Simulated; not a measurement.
SnO₂:
```xyz
12
Lattice="4.7898 0.0000 0.0000 0.0000 5.8239 0.0000 0.0000 0.0000 5.3054" Properties=species:S:1:pos:R:3 pbc="T T T"
Sn     0.0000     3.8738     1.3264
Sn     2.3949     4.8620     3.9791
Sn     2.3949     0.9619     1.3264
Sn     0.0000     1.9501     3.9791
O      3.6876     2.2884     0.4147
O      3.4970     0.6235     3.0674
O      3.4970     5.2004     0.4147
O      3.6876     3.5355     3.0674
O      1.1021     3.5355     4.8907
O      1.2927     5.2004     2.2380
O      1.2927     0.6235     4.8907
O      1.1021     2.2884     2.2380
```

The unnamed program at the PBE level (PAW) gives a gap of 0.99 eV without spin–orbit coupling, maximum on the Γ–X line, 77 % of the way from Γ, minimum at Γ.

What happens when spin–orbit coupling is switched on?

The gap stays essentially unchanged, to 0.99 eV; maximum on the Γ–X line, 77 % of the way from Γ, minimum at Γ.

Space group Pbcn. This is a known high-pressure phase of the composition, computed here at zero pressure and temperature. Symmetry was held in the PBE relaxation; its stability against distortions is not shown here.

Potentials: the earlier of the program's two PAW sets.
